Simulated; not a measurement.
PaTe, relaxed from a antiNiAs start to space group Cmcm (read at 0.02 Å)

The computed numbers are results of PBE+U (U_eff = 3 eV on Pa 5f), scalar-relativistic (collinear spin) in a plane-wave PAW code at 420 eV, 6×6×2 k-mesh, Gaussian smearing of 0.05 eV; PAW files: the program's generated set soft_2.

```
Pa Te
1.0
     4.27365   -0.16314    0.00000
    -2.27811    3.94580    0.00000
     0.00000    0.00000    7.89781
Pa Te
2 2
Direct
  0.29975 0.64988 0.25000
  0.70025 0.35012 0.75000
  0.00000 0.00000 0.00000
  0.00000 0.00000 0.50000
```

This is a trial structure: such lanthanide and actinide compounds mostly take the rock-salt structure.

Starting moments: Pa 1.8 μB on each such atom, all parallel.

Two runs on this cell, alike but for how the open shells were started and searched, both converged. The ends of their outputs, energies left out:

Run A:

```
Magnetization: 4.4494 μB (31.2247 up, 26.7753 down)
Absolute magnetization: 4.5541 μB (∫|ρ↑−ρ↓|, with the PAW one-centre terms)
Per-site moments (μB) at R_I (Å): [(1.76313, 1.32163), (1.76313, 1.32163), (-0.01248, 1.32163), (-0.01248, 1.32163)]
Entropy (-TS):   -0.004226 eV (-1.057 meV/atom)
Fermi energy:    13.076769 eV
--- Stress (GPa, compression-positive) ---
       -0.623302      -0.148405       0.000000
       -0.148405      -0.451939       0.000000
        0.000000       0.000000       2.640199
  P = ⅓ Tr σ = 0.5217 GPa (5.217 kbar)
--- Löwdin populations: 4 sites ---
  site symbol       q [e]    m [muB]
     0     Pa     13.1675     2.2659
     1     Pa     13.1675     2.2659
     2     Te     15.7560    -0.0621
     3     Te     15.7560    -0.0621
--- Occupation matrices: 2 shells (run DFT+U table (all-electron-ortho-atomic); ε = 1.25e-2) ---
  Pa0 f_5F up     Tr n = 1.9126  λ = 0.017 0.017 0.018 0.023 0.036 0.899 0.900  [4× z3 0.24 A1(0.25) | xyz 0.73 B2(1.00) | 2× xz2 0.36 A1(0.50)]
  Pa0 f_5F dn     Tr n = 0.0962  λ = 0.008 0.009 0.011 0.012 0.013 0.019 0.024  [7× z3 0.14 A1(0.29)]
  Pa1 f_5F up     Tr n = 1.9126  λ = 0.017 0.017 0.018 0.023 0.036 0.899 0.900  [4× z3 0.24 A1(0.25) | xyz 0.73 B2(1.00) | 2× xz2 0.36 A1(0.50)]
  Pa1 f_5F dn     Tr n = 0.0962  λ = 0.008 0.009 0.011 0.012 0.013 0.019 0.024  [7× z3 0.14 A1(0.29)]
```

Run B:

```
Magnetization: 4.1690 μB (31.0845 up, 26.9155 down)
Absolute magnetization: 4.3155 μB (∫|ρ↑−ρ↓|, with the PAW one-centre terms)
Per-site moments (μB) at R_I (Å): [(1.70753, 1.32163), (1.70753, 1.32163), (-0.02376, 1.32163), (-0.02376, 1.32163)]
Entropy (-TS):   -0.004558 eV (-1.139 meV/atom)
Fermi energy:    13.051629 eV
--- Stress (GPa, compression-positive) ---
       -0.267084       0.005572       0.000000
        0.005572      -0.273517       0.000000
        0.000000       0.000000       1.034931
  P = ⅓ Tr σ = 0.1648 GPa (1.648 kbar)
--- Löwdin populations: 4 sites ---
  site symbol       q [e]    m [muB]
     0     Pa     13.1847     2.1442
     1     Pa     13.1847     2.1442
     2     Te     15.7407    -0.0780
     3     Te     15.7407    -0.0780
--- Occupation matrices: 2 shells (run DFT+U table (all-electron-ortho-atomic); ε = 3.87e-3) ---
  Pa0 f_5F up     Tr n = 1.8745  λ = 0.014 0.017 0.020 0.022 0.025 0.861 0.915  [5× x(x2-3y2) 0.20 B1(0.40) | xyz 0.71 B2(1.00) | xz2 0.50 A1(1.00)]
  Pa0 f_5F dn     Tr n = 0.1010  λ = 0.009 0.010 0.013 0.013 0.014 0.020 0.022  [5× xz2 0.20 A1(0.40) | 2× z(x2-y2) 0.50 A2(0.50)]
  Pa1 f_5F up     Tr n = 1.8745  λ = 0.014 0.017 0.020 0.022 0.025 0.861 0.915  [5× x(x2-3y2) 0.20 B1(0.40) | xyz 0.71 B2(1.00) | xz2 0.50 A1(1.00)]
  Pa1 f_5F dn     Tr n = 0.1010  λ = 0.009 0.010 0.013 0.013 0.014 0.020 0.022  [5× xz2 0.20 A1(0.40) | 2× z(x2-y2) 0.50 A2(0.50)]
```

(1) Which run ended in a state above the other, and by how much?

(2) How was each started, and what does that suggest?

Answers:

(1) Run B, by 12.8 meV/atom. In the program's symmetry labels (of the site's group or the nearest higher one, in the neighbours' frame), the partly filled channel of Pa holds 0.9 in A1, 0.9 in B2 in the higher state and 0.9 in A1, 0.9 in B1 in the lower.

(2) The higher one: carried from the relaxation. The lower one: from atoms, symmetry kept, no search for lower states. That state was reached by 2 of 3 converged starts: from atoms, symmetry kept, no search for lower states; from atoms, default search. Convergence alone doesn't show that the lowest state was found, so several starts are run and the lowest energy is kept.

λ are the eigenvalues of the shell's occupation matrix; the brackets give the leading real orbital and the representation of each set, with weights.

Scalar-relativistic only: spin–orbit splittings of the heavy atoms' levels are missing. Site moments are of spin, integrated over atomic spheres. Outside insulating oxides and halides a U of this size tends to overlocalise the f electrons and swell the cell by several per cent or more; the magnetism that it makes in a metal isn't a prediction either. The k-mesh is coarse, so small energy differences aren't converged.

The pressure of the lower state is 0.5 GPa, since the cell was relaxed in another state.

Cost: 4 of the runs behind this (inputs of 4 atoms) needed 16 s to 2.4 min of wall time each, on 2 threads of Intel Xeon Platinum 8175M (Skylake/Cascade Lake). Launch command: `dft run input.yaml --threads 2 --pin off --max-ram 3072MiB --backend cpu --events-out ev --progress --plain --runs-dir out`. The hosts were shared, and the program was a development build.
